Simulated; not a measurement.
The relaxed structure here is a generated cell of Sn: the first start was made by placing the elements on the sites of a structure type, and the end was not matched to a known phase here, so it may be hypothetical. Known forms of Sn include space group No. 141, 227.

A relaxed structure of Sn. Space group P6/mmm (No. 191), AFLOW prototype A_hP1_191_a (A_f, as in Sn). Method: PBEsol (plane waves to 420 eV, PAW, scalar-relativistic).

```cif
data_Sn
_chemical_formula_sum 'Sn1'
_space_group_name_H-M_alt 'P 1'
_space_group_IT_number 1
_cell_length_a 3.20390
_cell_length_b 3.20390
_cell_length_c 3.02709
_cell_angle_alpha 90.000
_cell_angle_beta 90.000
_cell_angle_gamma 119.972
loop_
_space_group_symop_operation_xyz
  'x, y, z'
loop_
_atom_site_label
_atom_site_type_symbol
_atom_site_fract_x
_atom_site_fract_y
_atom_site_fract_z
_atom_site_occupancy
Sn1 Sn 0.50000 0.50000 0.50000 1
```

```yaml
volume_per_atom: 26.92 Å³
band_gap: zero (metallic)
Density of states at the Fermi level: about 0.42 states/eV/atom (0.05 eV Fermi–Dirac broadening, 17×17×15 k-mesh)
shortest_distances: Sn–Sn 3.03 Å
k-mesh: 17×17×15
```

No spin polarisation in the result.

The run could not lose the symmetry of its start: the end is stationary, and may be a saddle point rather than a minimum.

It was reached from a disturbed copy of a Pm-3m (No. 221) cell (AFLOW prototype A_cP1_221_a (A_h)), against which it lies -0.05 eV/atom.
